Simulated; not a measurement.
Question: LaC₂ (MoSi2 or CaC2 type, I4/mmm) is relaxed with r²SCAN in a plane-wave PAW code. What lattice parameters of the conventional cell result?

Answer: a = 3.954 Å, c = 6.576 Å.

Question: Give the free coordinates with the occupied sites.

Answer: In one choice of origin and axes:

```json
[
 {"atom": "La", "site": "2a", "symmetry": "4/mmm", "x": "0.0000", "y": "0.0000", "z": "0.0000"},
 {"atom": "C", "site": "4e", "symmetry": "4mm", "x": "0.0000", "y": "0.0000", "z": "0.4021"}
]
```

Question: Is it a metal or does it have a gap at this level?

Answer: No gap at this level.

The workflow started from a Materials Project entry (that database holds measured and hypothetical structures alike); the Crystallography Open Database files this formula in space group No. 139, but the cells were not matched. Whether it is the stable phase at ambient conditions was not checked. Symmetry was held in the r²SCAN relaxation; its stability against distortions is not shown here. Spin–orbit coupling is left out wherever it is not named.

Potentials: the later of the program's two PAW sets.
